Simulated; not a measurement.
MgTl (CsCl type)

```
MgTl
1.0
    3.69260     0.00000     0.00000
    0.00000     3.69260     0.00000
    0.00000     0.00000     3.69260
Mg Tl
1 1
Cartesian
  0.00000   0.00000   0.00000
  1.84630   1.84630   1.84630
```

Level of theory: PBE (plane waves to 420 eV, PAW, scalar-relativistic). DFPT wavenumbers on a 14×14×14 k mesh, in cm⁻¹ and rounded to 5; i marks imaginary ones, q is in fractions of the reciprocal vectors of the cell shown, and the three acoustic modes at Γ are left out. The program warned that its band solver left a few bands short of their tolerance. MgTl was relaxed with its symmetry unable to fall. Spin-orbit coupling is left out, though Tl is heavy.

### Question
Does any mode at Γ, X = (0.5, 0.0, 0.0), M = (0.5, 0.5, 0.0), R = (0.5, 0.5, 0.5) come out imaginary?

### Answer
No imaginary mode at these points (lowest 30 cm⁻¹ at M = (0.5, 0.5, 0.0)); other wave vectors were not tested.

### Question
List the wavenumbers at Γ, X = (0.5, 0.0, 0.0), M = (0.5, 0.5, 0.0), R = (0.5, 0.5, 0.5), with degeneracies.

### Answer
```json
[
 {"q": "Γ", "wavenumbers (cm⁻¹)": "135 (×3)"},
 {"q": "X = (0.5, 0.0, 0.0)", "wavenumbers (cm⁻¹)": "40 (×2), 70, 120 (×2), 150"},
 {"q": "M = (0.5, 0.5, 0.0)", "wavenumbers (cm⁻¹)": "30 (×2), 40, 130, 160 (×2)"},
 {"q": "R = (0.5, 0.5, 0.5)", "wavenumbers (cm⁻¹)": "50 (×3), 125 (×3)"}
]
```
